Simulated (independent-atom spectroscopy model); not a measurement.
Simulated: refractive index n = 1 − δ + i β from Henke atomic scattering factors, independent atoms; the tables cover 30 eV to 30 keV.

The intended calculation: Mg₁₆Al₁₂Au, density 2.629 g/cm³, photon energy 1740 eV.

Question: This was typed. What does the program do?

```yaml
formula: MgAl12Au16
density: 2.629   # g/cm3
photon_energy: 1740   # eV
```

Answer: It runs and returns δ = 1.039e-04, β = 2.506e-05. The atom counts were typed in reverse order, MgAl₁₂Au₁₆ for Mg₁₆Al₁₂Au. The sound input gives δ = 1.485e-04 and β = 4.044e-05.
